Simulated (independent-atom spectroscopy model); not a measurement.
## Neutron scattering length density of LaFeSi

Material: LaFeSi, density 5.909 g/cm³ (from a DFT-relaxed cell). Calculated from tabulated bound coherent scattering lengths (real part) and cross sections, with absorption scaled as 1/v; nuclear scattering only.

Input settings:

```yaml
task: "neutron"
elements: ["La", "Fe", "Si"]
counts: [1, 1, 1]
density: 5.909   # g/cm^3
wavelength: 4.75   # A
hydrogen: "none present"
```

Wavelength 4.75 Å.

| Item | Value |
| --- | --- |
| Scattering length density | 3.49 × 10⁻⁶ Å⁻² |
| Critical q | 0.0132 Å⁻¹ |
| Absorption coefficient | 0.494 cm⁻¹ |
| Incoherent coefficient | 0.0245 cm⁻¹ |
| N × coherent cross section (no crystal structure) | 0.350 cm⁻¹ |
| 1/e length, absorption and incoherent | 19.3 mm |
| X-ray scattering length density at Cu Kα (rₑNΣf₁, Henke) | 42.7 × 10⁻⁶ Å⁻² |
